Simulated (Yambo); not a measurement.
Yambo run on MgWO4 (space group P2/c, No. 13). The wavefunctions are PBEsol (pw.x of Quantum ESPRESSO, ONCV potentials, without SOC) ones on a 4×2×2 mesh (48 occupied bands); a = 4.685 Å, b = 5.690 Å, c = 4.939 Å, α = γ = 90.00°, β = 90.55°.

Yambo input:

```
rim_cut
gw0
dyson
el_el_corr
HF_and_locXC
ppa
em1d
RandQpts= 1000000
RandGvec= 1 Ry
EXXRLvcs= 84 Ry
VXCRLvcs= 336 Ry
Chimod= "HARTREE"
% BndsRnXp
 5 | 214 |
%
NGsBlkXp= 7 Ry
% LongDrXp
 1.0 | 1.0 | 1.0 |
%
PPAPntXp= 27.2114 eV
% GbndRnge
 1 | 147 |
%
GTermKind= "none"
DysSolver= "n"
ExtendOut
% QPkrange
 3 | 3 | 48 | 49 |
 9 | 9 | 48 | 48 |
%
```

k points by index: 3 = (0, -0.5, 0), 9 = (-0.5, 0, 0).

Resulting energies as the program prints them:

```
#    K-point    Band    Eo [eV]    E [eV]    E-Eo [eV]    Vxc [eV]    Vnlxc [eV]    Sc|Eo [eV]    Sc|E [eV]    dSc/dw|Eo [eV]    Re(Z)    Im(Z)
#
    3    48    -0.093441    -0.258166    -0.164725    -19.78628    -24.82159    4.825483    4.870585    -7.444679    0.785181    -0.001394
    3    49    3.329757    5.313995    1.984238    -17.53847    -11.85778    -3.276646    -3.696450    -5.756817    0.825381    -0.001073
    9    48    0.000000    -0.223687    -0.223687    -19.74222    -25.03067    5.002997    5.064765    -7.509575    0.783714    -0.001415
```
(The two width columns are left out.) Convergence of these settings isn't established.

Geometry of the Materials Project entry, not relaxed at this level.

The structure is a Materials Project entry; no match was found in the copy of COD used, and its stability was not checked.
